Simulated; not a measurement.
Q: NbP in space group I4_1md (No. 109; Nb on 4a, P on 4a) is relaxed with r²SCAN (plane waves, PAW). What lattice parameters of the conventional cell result?

A: a = 3.340 Å, c = 11.451 Å.

Q: Give the free coordinates with the occupied sites.

A: In one choice of origin and axes:

| atom | site | symmetry | x | y | z |
|---|---|---|---|---|---|
| Nb | 4a | 2mm. | 0.0000 | 0.0000 | 0.7499 |
| P | 4a | 2mm. | 0.0000 | 0.0000 | 0.3328 |

Q: Is it a metal or does it have a gap at this level?

A: No gap at this level.

Symmetry was held in the r²SCAN relaxation. The run is not spin-polarised. A small band overlap can be real or an error of a semilocal functional. Scalar-relativistic: spin–orbit coupling is off unless named, which matters more the heavier the elements.

Potentials: the earlier of the program's two PAW sets. The files were generated under PBE; for other functionals the program regenerates the frozen cores, and for LDA and PBEsol the local potential too.
